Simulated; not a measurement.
LiF (zinc blende, F-43m), PBEsol (plane waves, PAW): ε∞ = 1.90, cell volume 20.02 Å³. Infrared-active transverse modes:

```json
[
 {"ω_TO (cm⁻¹)": "432.3", "oscillator strength S_xx (e²/amu)": "0.1904"}
]
```

Q: Compute the static dielectric constant.

A: Each mode adds (4.921e7/V) S/ω²: 2.51. So ε0 = 4.41.

Q: What LO frequency does the Lyddane–Sachs–Teller relation give?

A: ω_LO = ω_TO √(ε0/ε∞) = 658 cm⁻¹.

The start of the workflow was typed in or built on a structure type; neither database checked (COD, Materials Project) lists it. It is not the phase usual at ambient conditions (space group No. 225). The cell was relaxed with PBEsol under the symmetry of its start; phonons on a q-mesh show no instability.

Potentials: the earlier of the program's two PAW sets. The files were generated under PBE; for other functionals the program regenerates the frozen cores, and for LDA and PBEsol the local potential too.
